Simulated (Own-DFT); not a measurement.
# An alloy series: diamond-structure SiGe

Calculated results; nothing here was measured. They come from Own-DFT, an in-house plane-wave density functional program, since retired, whose code no person has reviewed. Each row is one single-point run on a periodic cell that was not relaxed, without spin or spin-orbit coupling.

Settings of every run: PBE; PseudoDojo norm-conserving scalar-relativistic files; cutoff 42 hartree; 5 x 5 x 5 k mesh centred on Gamma; Fermi-Dirac smearing of 0.1 eV.

Known limits, some of them of some rows only: forces on such cells failed a check on a denser k mesh; forces on such cells moved up to 12 meV/angstrom on a denser k mesh; forces on such cells passed a denser k mesh, each cell not checked; stress not checked against mesh or cutoff.

Each cell has 16 atoms, with Ge and Si placed at random on their shared sites; x is the share of Ge. Lattice constants follow the straight line between measured values of the end members, and atoms start on the ideal sites of that lattice. Every atom was also moved at random, by a Gaussian of width 0.03 Å on each axis. u is the rms move along one axis. dE is the free energy for each Ge or Si site above the straight-line part, a + b x, of the fit below.

```
x,cell,u (Å),volume (Å³/atom),P (GPa),dE (meV/site)
0.125,Ge2Si14,0.0260,20.340,2.21,8.7
0.125,Ge2Si14,0.0306,20.340,2.23,12.9
0.125,Ge2Si14,0.0283,20.340,2.15,7.0
0.125,Ge2Si14,0.0307,20.340,2.19,6.4
0.250,Ge4Si12,0.0364,20.659,2.47,28.8
0.250,Ge4Si12,0.0301,20.659,2.43,20.1
0.250,Ge4Si12,0.0273,20.659,2.34,14.5
0.250,Ge4Si12,0.0300,20.659,2.37,18.6
0.500,Ge8Si8,0.0273,21.306,2.73,16.9
0.500,Ge8Si8,0.0298,21.306,2.62,21.8
0.500,Ge8Si8,0.0315,21.306,2.81,28.7
0.500,Ge8Si8,0.0354,21.306,2.93,35.9
0.750,Ge12Si4,0.0295,21.966,?,?
0.875,Ge14Si2,0.0276,22.302,3.53,4.3
0.875,Ge14Si2,0.0319,22.302,3.66,10.3
0.875,Ge14Si2,0.0270,22.302,3.63,10.6
0.875,Ge14Si2,0.0312,22.302,3.69,14.5
```

## Worked fit

Fit E = a + b x + W x (1 - x) + k (u² - 0.03²) to the rows shown. It gives W = 97 ± 14 meV/site and k = 26 ± 5 eV/Å², with a scatter of 3.1 meV/site. Part of W is bond strain that relaxing the atoms would remove. The pressures follow P = 2.07 + 0.97 x + 0.91 x² GPa, with a scatter of 0.08.

## Withheld member

Question: what pressure and dE should the cell at x = 0.750 give?

The fits give 3.3 GPa and 17 meV/site. The calculation gave 3.25 GPa and 13.4 meV/site.
